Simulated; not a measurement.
## YTe2 (CdCl2-type structure)

Level of theory: DFT, PBE, scalar-relativistic, no spin polarisation; plane waves to 420 eV with PAW datasets, 10×10×10 k-mesh, Gaussian smearing of 0.05 eV. The datasets are the program's generated set soft_2.

```
Y Te
1.0
     2.15028    1.24147    6.89655
    -2.15028    1.24147    6.89655
     0.00000   -2.48293    6.89655
Y Te
1 2
Direct
  0.00000 0.00000 0.00000
  0.24688 0.24688 0.24688
  0.75312 0.75312 0.75312
```

The structure was built from a prototype; whether the compound forms in it isn't claimed.

The cell above was scaled in volume, and shape and atoms were relaxed at each volume within its symmetry. Energies are counted from the cell above.

| V (Å³/atom) | ΔE (meV/atom) | P (GPa) |
| --- | --- | --- |
| 34.80 | 5.6 | 1.01 |
| 35.35 | 2.7 | 0.69 |
| 36.08 | 0.7 | 0.29 |
| 36.82 | 0.0 | 0.00 |
| 37.56 | 0.5 | -0.24 |
| 38.29 | 1.7 | -0.34 |
| 39.40 | ? | ? |
| 40.50 | 8.2 | -0.56 |

Q: Fill in the withheld row.

A: ΔE (meV/atom): 4.7, P (GPa): -0.55.

Q: Can a bulk modulus be trusted from these points?

A: No. The energies are smooth (scatter 0.05 meV/atom), but the fit's B0′ of 13.3 is out of the usual range: the curve is too flat or too lopsided over this range, as for soft or weakly bound crystals, and a third-order form can't fix it.

For elements this heavy, spin–orbit coupling would shift levels and gaps; it isn't included here. The cell is a metal with an odd number of electrons, and spin polarisation wasn't tried. The structure is built of weakly bound layers, and this functional has no dispersion term, so their spacing and all that hangs on it (volume, the soft elastic constants, low modes, dielectric constants) are poorly given.

Wall time of the runs with 3 atoms in the input, where recorded: PBE fixed-volume relaxation (7 runs), 36 to 80 s each; PBE single point, 55 s. They ran on 2 threads of Arm Neoverse V1. Launch command: `dft run input.yaml --threads 2 --pin off --max-ram 2662MiB --backend cpu --events-out ev --progress --plain --runs-dir out`. Each time covers all that its run computed. The hosts were shared, so the times are rough. The program was a development build.
